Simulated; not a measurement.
hypothetical WGe (rock salt)

```
CELL_PARAMETERS angstrom
      0.00000     2.54883     2.54883
      2.54883     0.00000     2.54883
      2.54883     2.54883     0.00000
ATOMIC_POSITIONS crystal
  Ge 0.00000 0.00000 0.00000
  W  0.50000 0.50000 0.50000
```

The slice is a {100} plane (indices of the conventional cell) through the point (0.500, 0.500, 0.500) (fractional), spanned by u = [100] and v = [0 1 -1] in vectors of this cell: u (3.60 Å) and v (3.60 Å, at 90° to u). It covers one period; positions are fractions (u, v).

The numbers are results of PBEsol (plane waves to 420 eV, PAW, scalar-relativistic), not measurements. k mesh 16×16×16. Near the nuclei the fields are pseudised (PAW); where an atom keeps semicore shells as valence, they peak there. Spin-orbit coupling is left out, though W is heavy. WGe is run without spin polarisation. WGe was placed on the rocksalt prototype; in this space group it isn't among the measured cells at hand, so it is a hypothetical phase, unless it forms under other conditions. WGe was relaxed with its symmetry unable to fall.

Question: What is the ELF at the density minimum of the shortest Ge–W line in this plane (2.55 Å)?

Answer: 0.4.

Question: What is the valence density on the shortest Ge–W line in this plane (2.55 Å), at its minimum between the atoms?

Answer: 0.45 e/Å³.

Question: Predict the map of the electrostatic potential energy of an electron, from the cell's mean on the slice.

Answer: 
```
|xxxxxxxx  =#%@@@%#=  xxxxxxx|
|xxxxxxxx .=#%@@@%#=. xxxxxxx|
|xxxxxxxx :+*#%%%#*+: xxxxxxx|
|xxxxxxx  :=**###**=:  xxxxxx|
|xxxxxx   -=========-   xxxxx|
|xxxxx   .:::.   .:::.   xxxx|
|xxxx   ... xxxxxxx ...   xxx|
|      ..  xxxxxxxxx  ..     |
|  .::-:. xxxxxxxxxxx .:-::. |
|===+==: xxxxxxxxxxxxx :==+==|
|###**=:xxxxxxxxxxxxxxx:=**##|
|%%%#*=.xxxxxxxxxxxxxxx.=*#%%|
|@@@%#= xxxxxxxxxxxxxxx =#%@@|
|@@@%#= xxxxxxxxxxxxxxx =#%@@|
|@@@%#= xxxxxxxxxxxxxxx =#%@@|
|%%%#*=.xxxxxxxxxxxxxxx.=*#%%|
|###**=:xxxxxxxxxxxxxxx:=**##|
|===+==: xxxxxxxxxxxxx :==+==|
|  .::-:. xxxxxxxxxxx .:-::. |
|      ..  xxxxxxxxx  ..     |
|xxxx   ... xxxxxxx ...   xxx|
|xxxxx   .:::.   .:::.   xxxx|
|xxxxxx   -=========-   xxxxx|
|xxxxxxx  :=**###**=:  xxxxxx|
|xxxxxxxx :+*#%%%#*+: xxxxxxx|
|xxxxxxxx .=#%@@@%#=. xxxxxxx|
|xxxxxxxx  =#%@@@%#=  xxxxxxx|
|xxxxxxxx  =#%@@@%#=  xxxxxxx|
```
Scale: ten equal steps from 2.00 (start of ' ') to 10.92 (end of '@'), in the order ' .:-=+*#%@'. Values: electrostatic potential energy of an electron, from the cell's mean, in eV. The map has 28 points along u (one character each, u = 0 at the left) and 28 along v (v = 0 in the bottom row). Points within 1 Å of a nucleus are blanked (x), as the pseudised field means little there. Values under 2 eV are set to 2. The zero, the cell's mean, hangs on the PAW cores.
